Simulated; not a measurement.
# SrSi6: settings compared

Run with:

```bash
dft run input.yaml --threads 1 --pin off --max-ram 2560MiB --backend cpu --events-out ev --progress --plain --runs-dir out
```

The input file (plane waves):

```yaml
crystal:
  lattice:
    - [5.095639, 0.0, 0.0]
    - [0.0, 5.095639, 0.0]
    - [0.0, 0.0, 5.095639]
  atoms:
    - { symbol: Sr, position: [0.0, 0.0, 0.0] }
    - { symbol: Si, position: [0.5, 0.5, 0.207] }
    - { symbol: Si, position: [0.5, 0.5, 0.793] }
    - { symbol: Si, position: [0.207, 0.5, 0.5] }
    - { symbol: Si, position: [0.793, 0.5, 0.5] }
    - { symbol: Si, position: [0.5, 0.207, 0.5] }
    - { symbol: Si, position: [0.5, 0.793, 0.5] }
  symmetry: { tolerance: 0.0003 }
kpoints:
  mp_grid: { grid: [4, 4, 4], shift: [0, 0, 0] }
magnetization:
  spin_polarized: false
scf:
  occupations: { method: fermi_dirac }
hamiltonian:
  pseudopotentials: { kind: paw }
  xc: r2scan
basis:
  ecutwfc: 500
output:
  forces: true
  stress: true
  eigenvalues: true
```

Origin of the cell: a known structure type with other elements, at an estimated volume, so it need not be a known compound.

The smearing width isn't typed, so it takes its default of 0.1 eV.

Output of this run (shortened):

```
Pseudopotentials: kind: paw
Pseudopotential: Sr, paw, valence charge 10, recommended cutoff 500 eV (meta_gga), Sr.paw
Pseudopotential: Si, paw, valence charge 4, recommended cutoff 500 eV (meta_gga), Si.paw
Functional definition: r2SCAN
  exchange = r2scan_x(k0 = k0, k1 = k1, a1 = a1)
  correlation = r2scan_c
Crystal: 7 atoms, lattice volume = 132.311 Å³
Basis set: ecut = 500 eV, 3407 PW (Γ), exchange–correlation on 160×160×160 points (64 copies of the dense FFT grid, shifted against one another)
Bands: 24, of which v1, the nominal top of the filled ones, is band 17 counted from 1 (16 counted from 0)
Symmetry: 48 space group operations
Space group: Pm-3m (ITA 221), of the structure as read, at distance tolerance 1.5e-3 Å
[… 7 lines left out …]
Initial density: superposition of atomic densities (neutral atoms: chi_scale 0, normalization atom), corrected by the library's trained network
Functional: x = r2scan, c = r2scan; τ floored in thin density (d = 2e-4 eV/Å³)
SCF iter   1: F=—  HF=-7378.928417 eV  Δρ=4.32e-3  dr2=3.46e-2  dr2_τ=1.95e-1
SCF iter   2: F=—  HF=-7378.982585 eV  Δρ=2.97e-3  dr2=1.66e-2  dr2_τ=1.92e-4
SCF iter   3: F=—  HF=-7378.981399 eV  Δρ=7.17e-4  dr2=1.75e-3  dr2_τ=6.56e-5
SCF iter   4: F=—  HF=-7378.981124 eV  Δρ=3.68e-4  dr2=3.08e-4  dr2_τ=4.43e-6
SCF iter   5: F=—  HF=-7378.981139 eV  Δρ=6.90e-5  dr2=8.33e-6  dr2_τ=2.33e-7
SCF iter   6: F=—  HF=-7378.981137 eV  Δρ=2.29e-5  dr2=1.35e-6  dr2_τ=1.98e-8
SCF iter   7: F=-7378.981138 eV  HF=-7378.981138 eV  Δρ=5.11e-6  dr2=4.31e-8  dr2_τ=6.41e-9
SCF 1 converged in 7 iterations: F = -7378.981138 eV  dr2 = 4.31e-8
SCF converged after 7 iterations
Free energy (F): -7378.981138 eV
Harris-Foulkes:  -7378.981138 eV  (|F-HF|=4.60e-8)
Internal energy: -7378.814128 eV  (E = F + TS)
E sigma→0 (E₀):  -7378.897633 eV
Entropy (-TS):   -0.167010 eV (-23.859 meV/atom)
Fermi energy:    9.369836 eV
--- Per-component energies (eV) ---
  E_band       = -59.611300
  E_kinetic    = 535.214817
  E_local      = -920.890932  (includes V_loc(G=0)·N_el)
  E_nonlocal   = 365.010229
  E_hartree    = 249.355322
  E_xc         = -490.236125
  E_vxc        = -501.548714  (∫ρ·V_xc dr)
  E_paw        = -5835.740877  (= ΣΔE_a)
  E_vpaw       = -59.082947  (= ΣTr[D̂ρ^β])
  E_aug_tail   = 0.000025  (compensation charges beyond the density's cutoff)
  E_vtau       = 22.974522  (kinetic-family band-sum trace: ∫τ·v_τ [+ j·A + Jᵃ·Aᵃ] dr)
  E_ewald      = -1280.921952
  E_core_change = -0.604634  (= ΣΔE_core)
  E_smearing   = -0.167010  (= −TS)
  Σ components = -7378.981138   (vs F -7378.981138, Δ=0.00e0)
--- Forces (eV/Å), atoms counted from 1 ---
  atom   1  Sr    -0.000000     0.000000    -0.000000
  atom   2  Si     0.000000     0.000000    -7.075953
  atom   3  Si     0.000000    -0.000000     7.075953
  atom   4  Si    -7.075953     0.000000     0.000000
  atom   5  Si     7.075953    -0.000000     0.000000
  atom   6  Si    -0.000000    -7.075953    -0.000000
  atom   7  Si     0.000000     7.075953     0.000000
  max |Σ_I F_I| component: 2.66e-15 eV/Å
--- Stress (GPa, compression-positive) ---
       39.292859      -0.000000       0.000000
       -0.000000      39.292859      -0.000000
        0.000000       0.000000      39.292859
  P = ⅓ Tr σ = 39.2929 GPa (392.929 kbar)
```

The same input was run again with these changes:

1. `hamiltonian.pseudopotentials` { kind: paw } → { kind: paw, source: jth }; `basis.ecutwfc` 500 → "22.0 Ry"
2. `hamiltonian.xc` r2scan → lda; `basis.ecutrho_ratio` default → 4
3. `hamiltonian.xc` r2scan → revpbe; `kpoints.mp_grid.shift` [0, 0, 0] → [0.5, 0.5, 0.5]; `scf.occupations.method` fermi_dirac → methfessel_paxton; `scf.occupations.width` default → 0.005
4. `kpoints.mp_grid.grid` [4, 4, 4] → [4, 3, 5]; `scf.max_iter` default → 50

| run | end | SCF iterations | P (GPa) | max force component (eV/Å) | moment (μB) | ΔE(σ→0) (meV/atom) |
| --- | --- | --- | --- | --- | --- | --- |
| base | converged | 7 | 39.29 | 7.076 | – | 0 |
| 1 | converged | 9 | 39.16 | 7.032 | – | – |
| 2 | converged | 7 | 36.20 | 6.581 | – | – |
| 3 | converged | 6 | 40.75 | 7.255 | – | – |
| 4 | converged | 8 | 38.93 | 7.322 | – | -12.10 |

Energies are compared only where functional, datasets, charge and starting cell are the same.

Not properties of the system: run 1 (too coarse or loose: `basis.ecutwfc` = "22.0 Ry"), run 4 (a mesh that breaks the symmetry).

Caveats of the base run: the given cell is far from equilibrium, with atoms too close or a volume far off; the k mesh is coarse if the cell is a metal.

Run 1: the cutoff lies below the datasets' advice.
Run 3: forces of this functional can be a tenth off on datasets made under PBE.
Run 4: the k mesh keeps only part of the crystal's symmetry.

Time of the base run: 5.9 s on 1 thread of Arm Neoverse V2, with other jobs on the host, peak memory 0.62 GiB, from the program's own first density.
